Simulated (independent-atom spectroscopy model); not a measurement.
Calculated: specular X-ray reflectivity by Parratt recursion with Névot-Croce roughness and Henke factors; no beam divergence or background; θ is the grazing angle of incidence, not 2θ. Photon energy 8047.8 eV (λ = 1.5406 Å).

Task: A film of InSb lies on Si (density 2.33 g/cm³, roughness 0.43 nm). What thickness, density and surface roughness give this curve?

```csv
θ (°),log₁₀ R
0.1,-0.03
0.15,-0.05
0.2,-0.09
0.25,-0.27
0.3,-0.47
0.35,-0.73
0.4,-1.07
0.45,-1.49
0.5,-2.03
0.55,-2.58
0.6,-2.64
0.65,-2.47
0.7,-2.41
0.75,-2.45
0.8,-2.59
0.85,-2.81
0.9,-3.14
0.95,-3.55
1,-3.79
1.05,-3.65
1.1,-3.47
1.15,-3.40
1.2,-3.41
1.25,-3.51
1.3,-3.70
1.35,-3.98
1.4,-4.32
1.45,-4.54
1.5,-4.42
1.55,-4.24
1.6,-4.14
1.65,-4.13
1.7,-4.21
1.75,-4.36
1.8,-4.59
1.85,-4.89
1.9,-5.12
1.95,-5.07
2,-4.91
2.05,-4.80
2.1,-4.77
2.15,-4.81
2.2,-4.94
2.25,-5.13
2.3,-5.38
2.35,-5.61
2.4,-5.64
2.45,-5.52
2.5,-5.41
2.55,-5.37
```

Result: The curve was made with thickness 9.42 nm, density 5.15 g/cm³ and roughness 0.34 nm. In a fit the fringe spacing fixes the thickness, the fringe contrast, and the critical angle where the film's is the higher one, the density, and the decay at high angle the roughness. Three successive clear minima on this grid, from 1.45° to 2.4°, give λ/(2Δsin θ) ≈ 9.3 nm without a refraction correction.
